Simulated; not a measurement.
IrO2 (rutile): map of one atom of the cell

Starting cell, IrO$_{2}$ (rutile):

```yaml
crystal:
  lattice:
    - [4.52931, 0.00000, 0.00000]
    - [0.00000, 4.52931, 0.00000]
    - [0.00000, 0.00000, 3.17991]
  atoms:
    - { symbol: Ir, position: [0.00000, 0.00000, 0.00000] }
    - { symbol: Ir, position: [0.50000, 0.50000, 0.50000] }
    - { symbol: O, position: [0.30844, 0.30844, 0.00000] }
    - { symbol: O, position: [0.80844, 0.19156, 0.50000] }
    - { symbol: O, position: [0.19156, 0.80844, 0.50000] }
    - { symbol: O, position: [0.69156, 0.69156, 0.00000] }
```

In this cell atom 3 (O, nearest neighbour Ir at 1.976 Å; its periodic images, 3.2 Å or more away, move with it) is moved by u·(1.000, 0.000, 0.000) + v·(0.000, 1.000, 0.000); the rest is frozen.

Calculation: PBE (plane waves to 420 eV, PAW, scalar-relativistic). k mesh 8×8×12 (Γ-centred), Fermi-Dirac smearing 0.05 eV. Energies are smeared free energies. Points where atoms come too close for the PAW data are left out (x in tables, blank in figures). With partly filled bands, energies and forces of such displacements shift with the k mesh and the smearing. Fu and Fv are the components of the force on the atom. IrO2 is run without spin polarisation and with no Hubbard U. IrO2 was relaxed with its symmetry unable to fall. Spin-orbit coupling is left out, though Ir is heavy. The PAW data are the program's earlier set. The zero of ΔE is the undisplaced structure. Axes are in Å.

ΔE (eV/cell), with u across and v down:

```csv
v \ u,-0.650,-0.325,0.000,0.325,0.650
-0.650,x,x,3.682,1.764,2.599
-0.325,x,x,0.936,0.608,1.885
0.000,3.682,0.936,0.000,0.834,2.841
0.325,1.764,0.608,0.834,2.815,5.558
0.650,2.599,1.885,2.841,5.558,9.356
```

Fu (eV/Å), with u across and v down:

```csv
v \ u,-0.650,-0.325,0.000,0.325,0.650
-0.650,x,x,13.94,0.35,-4.81
-0.325,x,x,4.69,-1.91,-5.58
0.000,10.81,5.79,0.00,-4.82,-6.92
0.325,5.02,1.78,-3.46,-8.19,-8.33
0.650,3.87,0.06,-6.08,-10.14,-12.64
```

Key numbers:

```
Item                                                      Value
------------------------  -------------------------------------
Lowest place on the grid  u = 0.000 Å, v = 0.000 Å (0 meV/cell)
```

The 25 points together took around 30 core-minutes (rough).

(A displaced cell: forces are minus the slopes of the energy, force constants its curvatures, and phonons follow from these.)
